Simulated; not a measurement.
Formation energies at 0 K from PBE (plane waves, PAW), against the elements in the same set-up, with no fitted corrections:

```json
[
 {"phase": "SiMo3, A15 (Cr3Si type)", "ΔH_f (eV/atom)": "-0.322"},
 {"phase": "Si3Mo5, I4/mcm (Si on 8h, Si on 4a, Mo on 16k, Mo on 4b)", "ΔH_f (eV/atom)": "-0.400"},
 {"phase": "Si2Mo, MoSi2 or CaC2 type", "ΔH_f (eV/atom)": "-0.495"}
]
```

Problem. Is Si2Mo, MoSi2 or CaC2 type stable against these phases and the elements?

Solution. The lowest competing mixture is 0.53 Si3Mo5 + 0.47 Si (fractions of atoms) at -0.213 eV/atom, so it lies 282 meV/atom below it and is stable within this set. The full set behind this holds at least three quarters of the ordered compounds of these elements in the selection from the Crystallography Open Database that was checked; others could change the result.

Standing as an ambient phase not checked: Si3Mo5, I4/mcm (Si on 8h, Si on 4a, Mo on 16k, Mo on 4b). All cells were relaxed under the symmetry of their starts (and spin orders); stability against distortions was not tested throughout. Rows with no word on spin ran without spin polarisation. Scalar-relativistic: spin–orbit coupling is off unless named, which matters more the heavier the elements.

Potentials: the earlier of the program's two PAW sets.

Formation energies count from the lowest solids of the elements computed at the same level, not from gases.
